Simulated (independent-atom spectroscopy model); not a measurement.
# X-ray reflectivity of ZnSe / Hf / Si

Calculated: specular X-ray reflectivity by Parratt recursion with Névot-Croce roughness and Henke factors; no beam divergence or background; θ is the grazing angle of incidence, not 2θ. Photon energy 10000 eV; layers from the top.

```
layer  density (g/cm³)  thickness (nm)  roughness of its top (nm)
 ZnSe             5.25            5.64                       0.76
   Hf            12.91            7.78                       0.57
   Si             2.33       substrate                       0.34
```

```csv
θ (°),log₁₀ R
0.1,-0.03
0.15,-0.05
0.2,-0.08
0.25,-0.14
0.3,-0.27
0.35,-0.58
0.4,-1.12
0.45,-1.50
0.5,-1.72
0.55,-2.28
0.6,-3.50
0.65,-2.42
0.7,-2.16
0.75,-2.22
0.8,-2.52
0.85,-3.07
0.9,-3.74
0.95,-3.73
1,-3.74
1.05,-3.87
1.1,-3.70
1.15,-3.47
1.2,-3.41
1.25,-3.53
1.3,-3.86
1.35,-4.45
1.4,-4.86
1.45,-4.48
1.5,-4.31
1.55,-4.30
1.6,-4.35
1.65,-4.41
1.7,-4.51
1.75,-4.67
1.8,-4.94
1.85,-5.20
1.9,-5.21
1.95,-5.08
2,-5.01
2.05,-5.04
2.1,-5.14
2.15,-5.28
2.2,-5.43
2.25,-5.57
2.3,-5.68
2.35,-5.74
2.4,-5.75
2.45,-5.75
2.5,-5.78
2.55,-5.85
```

The reflectivity stays below one half from 0.35° on. Away from its ends the grid shows 4 minima deeper than 0.02 in log₁₀ R, and log₁₀ R is -5.9 at 2.55°.
